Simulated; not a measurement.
Total density of states per atom from DFT-r²SCAN+D4 with PAW potentials, in 0.25 eV bins, energy from the Fermi level:

```csv
E (eV),states/eV/atom
-7.90,0.24
-7.65,0.19
-7.40,0.16
-7.15,0.15
-6.90,0.14
-6.65,0.14
-6.40,0.14
-6.15,0.17
-5.90,0.19
-5.65,0.00
-5.40,0.00
-5.15,0.00
-4.90,0.00
-4.65,0.00
-4.40,0.18
-4.15,1.21
-3.90,0.50
-3.65,1.00
-3.40,0.98
-3.15,1.08
-2.90,0.40
-2.65,1.34
-2.40,1.40
-2.15,0.85
-1.90,0.70
-1.65,0.81
-1.40,1.07
-1.15,0.86
-0.90,0.61
-0.65,0.55
-0.40,0.27
-0.15,0.19
0.10,0.02
0.35,0.03
0.60,0.03
0.85,0.14
1.10,0.32
1.35,0.36
1.60,0.24
1.85,0.35
2.10,0.46
2.35,0.55
2.60,0.61
2.85,0.49
3.10,0.88
3.35,0.80
3.60,0.54
3.85,0.15
4.10,0.11
4.35,0.19
4.60,0.70
4.85,0.53
```

Task: Pick the material that matches.
A) Ge, flat triangular-type layer
B) HSb, capped honeycomb (chair)-type layer
C) GeI, capped honeycomb (chair)-type layer
D) BiH, capped honeycomb (chair)-type layer

Result: C, GeI, capped honeycomb (chair)-type layer

Space group P-3m1 (capped honeycomb (chair)-type). The layer was typed in or built on a layer type; whether it exists free-standing was not checked. Symmetry was held in the r²SCAN+D4 relaxation; whether a distortion lowers the energy is not shown. Spin–orbit coupling is left out wherever it is not named.

Potentials: the later of the program's two PAW sets.
